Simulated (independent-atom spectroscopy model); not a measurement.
**Electron backscattering and penetration of ErCu₃Se₂ClO₈**

Material: ErCu₃Se₂ClO₈, density 5.31 g/cm³ (from a DFT-relaxed cell). Monte Carlo simulation with 6000 electron tracks, free-atom Dirac elastic cross sections and the Joy-Luo stopping power; no straggling, secondaries or channelling.

Beam tilt 30° from the normal.

| beam (keV) | backscatter coefficient | mean exit energy / beam energy | depth holding 99 % of tracks (nm) | median deposition depth (nm) | radius holding 90 % of exits (nm) |
| --- | --- | --- | --- | --- | --- |
| 5 | 0.33 | 0.70 | 180 | 54 | 100 |
| 7 | 0.34 | 0.70 | 310 | 90 | 180 |
| 25 | 0.36 | 0.72 | 2400 | 740 | 1400 |

Run: 1.0 s of CPU time on 1 thread of Intel(R) Xeon(R) Processor @ 2.60GHz (shared host), peak memory 0.87 GiB.
